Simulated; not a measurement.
Input file for the program:

Input:
```yaml
crystal:
  lattice:
    - [6.7675076155, 0.0, 0.0]
    - [0.0, 6.7675076155, 0.0]
    - [0.0, 0.0, 6.7675076155]
  atoms:
    - { symbol: La, position: [0.5, 0.5, 0.5] }
    - { symbol: La, position: [0.0, 0.0, 0.0] }
    - { symbol: Pd, position: [0.75, 0.0, 0.5] }
    - { symbol: Pd, position: [0.25, 0.0, 0.5] }
    - { symbol: Pd, position: [0.5, 0.25, 0.0] }
    - { symbol: Pd, position: [0.5, 0.75, 0.0] }
    - { symbol: Pd, position: [0.0, 0.5, 0.25] }
    - { symbol: Pd, position: [0.0, 0.5, 0.75] }
    - { symbol: S, position: [0.75, 0.25, 0.25] }
    - { symbol: S, position: [0.25, 0.75, 0.75] }
    - { symbol: S, position: [0.25, 0.25, 0.75] }
    - { symbol: S, position: [0.75, 0.75, 0.25] }
    - { symbol: S, position: [0.25, 0.75, 0.25] }
    - { symbol: S, position: [0.75, 0.25, 0.75] }
    - { symbol: S, position: [0.75, 0.75, 0.75] }
    - { symbol: S, position: [0.25, 0.25, 0.25] }
kpoints:
  mp_grid: { grid: [6, 6, 6] }
hamiltonian:
  xc: r2scan
  pseudopotentials: { kind: paw }
scf:
  occupations: { method: gaussian, width: 0.05 }
relax:
  f_tol: 0.01
  max_steps: 60
  cell: { stress_tol: 0.015 }
output: { eigenvalues: true }
```

Output (shortened):

```
Pseudopotential: La, paw, valence charge 11
Pseudopotential: Pd, paw, valence charge 18
Pseudopotential: S, paw, valence charge 6
Functional definition: r2SCAN
Crystal: 16 atoms, lattice volume = 309.946 Å³
Basis set: ecut = 500 eV, 7881 PW (Γ), exchange–correlation on 200×200×200 points (64 copies of the dense FFT grid, shifted against one another)
Bands: 107, of which v1, the nominal top of the filled ones, is band 89 counted from 1 (88 counted from 0)
Symmetry: 48 space group operations
Space group: Pm-3n (ITA 223), of the structure as read, at distance tolerance 6.8e-5 Å
k-points: 20 of 216
SCF iter   1: F=—  HF=-61708.162745 eV  |F-HF|=—  |Δ(HF+E_count)|=         —  Δρ=1.04e-2  dr2=3.60e-1  dr2_τ=1.97e-1  ethr=1.77e-3  ⟨swp⟩=6.0  Hψ=7967  notcnv=0  defer=17
preconditioner: auto → Kerker (q_TF=auto, 2.487 Å⁻¹)
SCF iter   2: F=—  HF=-61708.388947 eV  |F-HF|=—  |Δ(HF+E_count)|=   2.26e-1  Δρ=5.44e-3  dr2=9.10e-2  dr2_τ=5.23e-3  ethr=2.02e-4  ⟨swp⟩=2.2  Hψ=3875  notcnv=0  defer=237
SCF iter   3: F=—  HF=-61708.373872 eV  |F-HF|=—  |Δ(HF+E_count)|=   1.51e-2  Δρ=1.92e-3  dr2=2.38e-2  dr2_τ=1.29e-3  ethr=5.11e-5  ⟨swp⟩=2.3  Hψ=3330  notcnv=0  defer=237
SCF iter   4: F=—  HF=-61708.370217 eV  |F-HF|=—  |Δ(HF+E_count)|=   3.66e-3  Δρ=6.38e-4  dr2=2.20e-3  dr2_τ=7.31e-5  ethr=1.34e-5  ⟨swp⟩=2.1  Hψ=2906  notcnv=0  defer=237
SCF iter   5: F=—  HF=-61708.369811 eV  |F-HF|=—  |Δ(HF+E_count)|=   4.06e-4  Δρ=2.21e-4  dr2=3.37e-4  dr2_τ=3.77e-6  ethr=1.24e-6  ⟨swp⟩=2.0  Hψ=3238  notcnv=0  defer=237
SCF iter   6: F=—  HF=-61708.369752 eV  |F-HF|=—  |Δ(HF+E_count)|=   5.87e-5  Δρ=7.80e-5  dr2=3.74e-5  dr2_τ=7.40e-7  ethr=1.89e-7  ⟨swp⟩=2.0  Hψ=3163  notcnv=0  defer=237
SCF iter   7: F=—  HF=-61708.368960 eV  |F-HF|=—  |Δ(HF+E_count)|=   7.92e-4  Δρ=2.52e-5  dr2=4.37e-6  dr2_τ=8.73e-8  ethr=2.10e-8  ⟨swp⟩=2.2  Hψ=3221  notcnv=0  defer=237
SCF iter   8: F=—  HF=-61708.368960 eV  |F-HF|=—  |Δ(HF+E_count)|=   2.98e-7  Δρ=9.20e-6  dr2=3.38e-7  dr2_τ=1.49e-8  ethr=2.46e-9  ⟨swp⟩=2.0  Hψ=2992  notcnv=0  defer=237
SCF iter   9: F=-61708.368960 eV  HF=-61708.368960 eV  |F-HF|=2.91e-10  |Δ(HF+E_count)|=   4.91e-9  Δρ=2.03e-6  dr2=1.59e-8  dr2_τ=7.73e-10  ethr=5.62e-11  ⟨swp⟩=10.3  Hψ=9557  notcnv=0
SCF 1 converged in 9 iterations: F = -61708.368960 eV  dr2 = 1.59e-8
relax step   1: F+E_penalty+E_count = -61708.36895987 eV  Δ(F+E_penalty+E_count) = +0.000e0 eV  max|allowed force component| = 6.035e-18 eV/Å  Δτ_max = 0.0000 Å  P = -0.036 GPa  Ω = 309.946 Å³  (9 SCF iters, dr2 threshold 1.00e-7 eV, accepted)
Crystal: 16 atoms, lattice volume = 309.822 Å³
iter 1 solved again at ethr=1.55e-8 eV; its pass at ethr=3.10e-3 eV (dr2=2.75e-5 eV) is discarded
SCF iter   1: F=—  HF=-61708.369810 eV  |F-HF|=—  |Δ(HF+E_count)|=         —  Δρ=7.20e-5  dr2=3.10e-5  dr2_τ=1.99e-5  ethr=1.55e-8  ⟨swp⟩=2.0  Hψ=7830  notcnv=0
preconditioner: auto → Kerker (q_TF=auto, 2.488 Å⁻¹)
SCF iter   2: F=—  HF=-61708.369831 eV  |F-HF|=—  |Δ(HF+E_count)|=   2.15e-5  Δρ=2.96e-5  dr2=4.57e-6  dr2_τ=5.63e-7  ethr=1.55e-8  ⟨swp⟩=2.0  Hψ=3530  notcnv=0
SCF iter   3: F=—  HF=-61708.369047 eV  |F-HF|=—  |Δ(HF+E_count)|=   7.85e-4  Δρ=1.63e-5  dr2=2.38e-6  dr2_τ=4.00e-8  ethr=2.56e-9  ⟨swp⟩=1.6  Hψ=2176  notcnv=0
SCF iter   4: F=—  HF=-61708.369046 eV  |F-HF|=—  |Δ(HF+E_count)|=   6.55e-7  Δρ=5.11e-6  dr2=1.49e-7  dr2_τ=5.43e-9  ethr=1.34e-9  ⟨swp⟩=2.0  Hψ=3272  notcnv=0
SCF iter   5: F=—  HF=-61708.369046 eV  |F-HF|=—  |Δ(HF+E_count)|=   1.80e-8  Δρ=1.74e-6  dr2=1.89e-8  dr2_τ=1.44e-9  ethr=8.39e-11  ⟨swp⟩=2.0  Hψ=3222  notcnv=0
SCF iter   6: F=-61708.369046 eV  HF=-61708.369046 eV  |F-HF|=2.91e-11  |Δ(HF+E_count)|=  1.46e-11  Δρ=5.23e-7  dr2=1.53e-9  dr2_τ=4.36e-11  ethr=1.79e-12  ⟨swp⟩=6.5  Hψ=8414  notcnv=0
SCF 2 converged in 6 iterations: F = -61708.369046 eV  dr2 = 1.53e-9
relax step   2: F+E_penalty+E_count = -61708.36904594 eV  Δ(F+E_penalty+E_count) = -8.607e-5 eV  max|allowed force component| = 1.666e-17 eV/Å  Δτ_max = 0.0000 Å  P = +0.007 GPa  Ω = 309.822 Å³  energy of the carried Pulay correction = +7.502e-5 eV  (6 SCF …
Crystal: 16 atoms, lattice volume = 309.822 Å³
iter 1 solved again at ethr=2.85e-8 eV; its pass at ethr=3.10e-3 eV (dr2=5.07e-5 eV) is discarded
SCF iter   1: F=—  HF=-61708.369769 eV  |F-HF|=—  |Δ(HF+E_count)|=         —  Δρ=1.07e-6  dr2=1.80e-9  dr2_τ=2.13e-9  ethr=2.85e-8  ⟨swp⟩=3.8  Hψ=14349  notcnv=0
preconditioner: auto → Kerker (q_TF=auto, 2.488 Å⁻¹)
SCF iter   2: F=—  HF=-61708.368988 eV  |F-HF|=—  |Δ(HF+E_count)|=   7.81e-4  Δρ=6.29e-7  dr2=1.01e-9  dr2_τ=2.47e-10  ethr=1.01e-12  ⟨swp⟩=3.1  Hψ=5355  notcnv=0
SCF iter   3: F=—  HF=-61708.368988 eV  |F-HF|=—  |Δ(HF+E_count)|=  2.11e-10  Δρ=1.95e-7  dr2=2.32e-10  dr2_τ=7.39e-11  ethr=1.00e-12  ⟨swp⟩=1.0  Hψ=2140  notcnv=0
SCF iter   4: F=—  HF=-61708.368988 eV  |F-HF|=—  |Δ(HF+E_count)|=  8.73e-11  Δρ=1.01e-7  dr2=5.02e-11  dr2_τ=2.01e-12  ethr=1.00e-12  ⟨swp⟩=1.0  Hψ=2140  notcnv=0
SCF iter   5: F=—  HF=-61708.368988 eV  |F-HF|=—  |Δ(HF+E_count)|=  7.28e-12  Δρ=8.99e-8  dr2=3.28e-11  dr2_τ=2.29e-12  ethr=1.00e-12  ⟨swp⟩=1.0  Hψ=2140  notcnv=0
SCF iter   6: F=-61708.368988 eV  HF=-61708.368988 eV  |F-HF|=2.18e-11  |Δ(HF+E_count)|=    0.00e0  Δρ=1.28e-8  dr2=1.21e-12  dr2_τ=2.20e-14  ethr=1.00e-12  ⟨swp⟩=4.2  Hψ=9274  notcnv=0
SCF 3 converged in 6 iterations: F = -61708.368988 eV  dr2 = 1.21e-12
relax step   3: F+E_penalty+E_count = -61708.36898792 eV  Δ(F+E_penalty+E_count) = +5.802e-5 eV  max|allowed force component| = 1.987e-17 eV/Å  Δτ_max = 0.0000 Å  P = +0.007 GPa  Ω = 309.822 Å³  stress off target by 7.22e-3 GPa  SCF on the basis re-selected …
basis re-selected at this cell: Δ(F+E_penalty+E_count) = +5.802e-5 eV, ΔP =  0.000 GPa vs the last step
the relaxation is at rest under the 48 symmetry operations that the run kept from its start: a minimum is not shown …
SCF converged after 6 iterations
Stability not checked: this state was not tested for a lower state beside it, because too few of the mixer's solves of this state at the end of the SCF gave a …
Free energy (F): -61708.368988 eV
Harris-Foulkes:  -61708.368988 eV  (|F-HF|=2.18e-11)
Internal energy: -61708.361835 eV  (E = F + TS)
E sigma→0 (E₀):  -61708.365411 eV
Entropy (-TS):   -0.007153 eV (-0.447 meV/atom)
Fermi energy:    11.737372 eV
--- Per-component energies (eV) ---
  E_band       = -1735.567425
  E_kinetic    = 4332.429982
  E_local      = -17648.058838  (includes V_loc(G=0)·N_el)
  E_nonlocal   = 1723.315024
  E_hartree    = 7216.563764
  E_xc         = -1962.279130
  E_vxc        = -2475.132042  (∫ρ·V_xc dr)
  E_paw        = -38386.413235  (= ΣΔE_a)
  E_vpaw       = -2255.553993  (= ΣTr[D̂ρ^β])
  E_aug_tail   = 0.000667  (compensation charges beyond the density's cutoff)
  E_vtau       = 154.304165  (kinetic-family band-sum trace: ∫τ·v_τ [+ j·A + Jᵃ·Aᵃ] dr)
  E_ewald      = -16980.466440
  E_core_change = -3.453629  (= ΣΔE_core)
  E_smearing   = -0.007153  (= −TS)
  E_closure    = 0.000000  (closes the sum)
  Σ components = -61708.368988   (vs F -61708.368988, Δ=0.00e0)
  [band-id]    e_kinetic+e_local+e_nonlocal+2·e_hartree+e_vxc+e_vpaw+e_augmentation_tail+e_vtau = -1735.567508   (vs E_band -1735.567425, Δ=-8.34e-5)
--- Forces (eV/Å), atoms counted from 1 ---
  atom   1  La     0.00000000     0.00000000     0.00000000
  atom   2  La     0.00000000     0.00000000     0.00000000
  atom   3  Pd     0.00000000     0.00000000     0.00000000
  atom   4  Pd     0.00000000     0.00000000     0.00000000
  atom   5  Pd     0.00000000     0.00000000     0.00000000
  atom   6  Pd     0.00000000     0.00000000     0.00000000
  atom   7  Pd     0.00000000     0.00000000     0.00000000
  atom   8  Pd     0.00000000     0.00000000     0.00000000
  atom   9  S      0.00000000     0.00000000     0.00000000
  atom  10  S      0.00000000     0.00000000     0.00000000
  atom  11  S      0.00000000     0.00000000     0.00000000
  atom  12  S      0.00000000     0.00000000     0.00000000
  atom  13  S      0.00000000     0.00000000     0.00000000
  atom  14  S      0.00000000     0.00000000     0.00000000
  atom  15  S      0.00000000     0.00000000     0.00000000
  atom  16  S      0.00000000     0.00000000     0.00000000
  max |Σ_I F_I| component: 1.33e-17 eV/Å
--- Stress (GPa, compression-positive) ---
        0.007221       0.000000       0.000000
        0.000000       0.007221       0.000000
        0.000000       0.000000       0.007221
  P = ⅓ Tr σ = 0.0072 GPa (0.072 kbar)
--- Band table (eV; the first three rows and the last of 20) ---
  k-point 0: bands = ["-75.3735", "-75.3734", "-75.3734", "-75.3727", "-75.3727", "-75.3727", "-40.4628", "-40.4628", "-40.4628", "-40.4606", "-40.4606", "-40.4606", "-40.4602", "-40.4602", "-40.4602", "-40.4595", "-40.4595", "-40.4595", "-39.9202", …
  k-point 1: bands = ["-75.3735", "-75.3734", "-75.3734", "-75.3727", "-75.3727", "-75.3727", "-40.4628", "-40.4628", "-40.4626", "-40.4607", "-40.4607", "-40.4606", "-40.4604", "-40.4600", "-40.4600", "-40.4596", "-40.4596", "-40.4596", "-39.9201", …
  k-point 2: bands = ["-75.3735", "-75.3735", "-75.3733", "-75.3729", "-75.3727", "-75.3727", "-40.4628", "-40.4628", "-40.4621", "-40.4608", "-40.4608", "-40.4608", "-40.4604", "-40.4598", "-40.4598", "-40.4598", "-40.4597", "-40.4597", "-39.9201", …
  k-point 19: bands = ["-75.3731", "-75.3731", "-75.3731", "-75.3731", "-75.3731", "-75.3731", "-40.4625", "-40.4625", "-40.4607", "-40.4607", "-40.4607", "-40.4607", "-40.4607", "-40.4607", "-40.4599", "-40.4599", "-40.4599", "-40.4599", "-39.9108", …
--- Relaxed structure (2 steps of the walk, 2 accepted, 1 SCFs on fresh bases) ---
  F+E_penalty+E_count = -61708.36898792 eV   max|allowed force component| = 1.987e-17 eV/Å   (the final SCF, on the basis selected at the relaxed cell)
  cell:  # Å, volume = 309.8224 Å³
    - [6.7666064784663815, 0.0, 0.0]
    - [0.0, 6.7666064784663815, 0.0]
    - [0.0, 0.0, 6.7666064784663815]
  atoms:
    - { symbol: La, position: [0.5, 0.5, 0.5] }
    - { symbol: La, position: [0.0, 0.0, 0.0] }
    - { symbol: Pd, position: [0.75, 0.0, 0.5] }
    - { symbol: Pd, position: [0.25, 0.0, 0.5] }
    - { symbol: Pd, position: [0.5, 0.25, 0.0] }
    - { symbol: Pd, position: [0.5, 0.75, 0.0] }
    - { symbol: Pd, position: [0.0, 0.5, 0.25] }
    - { symbol: Pd, position: [0.0, 0.5, 0.75] }
    - { symbol: S, position: [0.75, 0.25, 0.25] }
    - { symbol: S, position: [0.25, 0.75, 0.75] }
    - { symbol: S, position: [0.25, 0.25, 0.75] }
    - { symbol: S, position: [0.75, 0.75, 0.25] }
    - { symbol: S, position: [0.25, 0.75, 0.25] }
    - { symbol: S, position: [0.75, 0.25, 0.75] }
    - { symbol: S, position: [0.75, 0.75, 0.75] }
    - { symbol: S, position: [0.25, 0.25, 0.25] }
```

Cost: about 3 core-minutes (a rough figure) on shared cores.

The workflow started from a Materials Project entry (that database holds measured and hypothetical structures alike); the Crystallography Open Database copy checked does not list it. Whether it is the stable phase at ambient conditions was not checked. Symmetry was held in the r²SCAN relaxation; its stability against distortions is not shown here. The run is not spin-polarised. Scalar-relativistic: spin–orbit coupling is off unless named, which matters more the heavier the elements.

Potentials: the later of the program's two PAW sets.

The program is a plane-wave DFT code.
